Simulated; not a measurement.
The relaxed structure here is a generated cell of NbP: the first start was made by placing the elements on the sites of a structure type, and the end was not matched to a known phase here, so it may be hypothetical.

The end point of a relaxation of NbP. Space group P6/mmm (No. 191), AFLOW prototype AB_hP6_191_f_ad (B35, as in CoSn). These are PBEsol (plane waves to 420 eV, PAW, scalar-relativistic) values and carry that method's errors.

```cif
data_Nb3P3
_chemical_formula_sum 'Nb3 P3'
_space_group_name_H-M_alt 'P 1'
_space_group_IT_number 1
_cell_length_a 5.52372
_cell_length_b 5.52372
_cell_length_c 3.98538
_cell_angle_alpha 90.000
_cell_angle_beta 90.000
_cell_angle_gamma 120.000
loop_
_space_group_symop_operation_xyz
  'x, y, z'
loop_
_atom_site_label
_atom_site_type_symbol
_atom_site_fract_x
_atom_site_fract_y
_atom_site_fract_z
_atom_site_occupancy
Nb1 Nb 0.50000 0.00000 0.00000 1
Nb2 Nb 0.50000 0.50000 0.00000 1
Nb3 Nb 0.00000 0.50000 0.00000 1
P1 P 0.00000 0.00000 0.00000 1
P2 P 0.33333 0.66667 0.50000 1
P3 P 0.66667 0.33333 0.50000 1
```

For NbP, the volume per atom is 17.55 Å³. The band gap comes out as no gap (metallic) and the density of states at the Fermi level is about 0.56 states/eV/atom (0.05 eV Fermi–Dirac broadening, 10×10×12 k-mesh). The shortest distances comes out as Nb–P 2.55 Å; Nb–Nb 2.76 Å; P–P 3.19 Å and the k-mesh is 10×10×12.

No spin polarisation in the result.

The run could not lose the symmetry of its start: the end is stationary, and may be a saddle point rather than a minimum.

All atoms sit on sites fixed by symmetry, so only the cell could relax.
